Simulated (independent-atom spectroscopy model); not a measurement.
Simulated for a thin foil from relativistic binary-encounter-Bethe cross sections with tabulated yields, Coster-Kronig feeding and branching; no absorption or detector response. Only a fixed set of main lines is modelled (Kα, Kβ; from Sc Lℓ, Lη, Lα, Lβ1-4,6,15, Lγ1-3; from Gd Mα and Mβ, which are rough), and Siegbahn partners within 80 eV are merged at their weighted mean. Lines under 0.5 % are left out. Conditions: 100 keV beam, spectrum up to 40 keV.

Task: Every element of the compound shows at least one peak. Which elements are present, and in what ratio?

```tsv
energy (keV)	relative intensity
2.634	3.7
2.767	3.7
2.806	1.1
2.957	1.1
2.984	100.0
3.133	99.5
3.151	37.9
3.223	9.3
3.256	0.71
3.317	38.4
3.348	9.1
3.389	9.7
3.430	0.72
3.520	3.5
3.528	10.0
3.718	3.9
3.747	1.7
3.951	1.8
21.990	8.6
22.163	16.3
22.984	8.0
23.174	15.0
24.932	4.4
25.456	0.76
26.083	4.1
26.644	0.73
```

In this model the signal per atom, relative to the largest, is 1.00 for the peak at 2.984, 0.995 for the peak at 3.133.

Result: CdAg. Assignments: 2.634 Ag Lℓ, 2.767 Cd Lℓ, 2.806 Ag Lη, 2.957 Cd Lη, 2.984 Ag Lα1,2, 3.133 Cd Lα1,2, 3.151 Ag Lβ1, 3.223 Ag Lβ3,4, 3.256 Ag Lβ6, 3.317 Cd Lβ1, 3.348 Ag Lβ2,15, 3.389 Cd Lβ3,4, 3.430 Cd Lβ6, 3.520 Ag Lγ1, 3.528 Cd Lβ2,15, 3.718 Cd Lγ1, 3.747 Ag Lγ2,3, 3.951 Cd Lγ2,3, 21.990 Ag Kα2, 22.163 Ag Kα1, 22.984 Cd Kα2, 23.174 Cd Kα1, 24.932 Ag Kβ1,3, 25.456 Ag Kβ2, 26.083 Cd Kβ1,3, 26.644 Cd Kβ2. Intensity over signal per atom gives Ag 100.0/1.00 ≈ 100, Cd 99.5/0.995 ≈ 100, in the ratio 1 : 1.
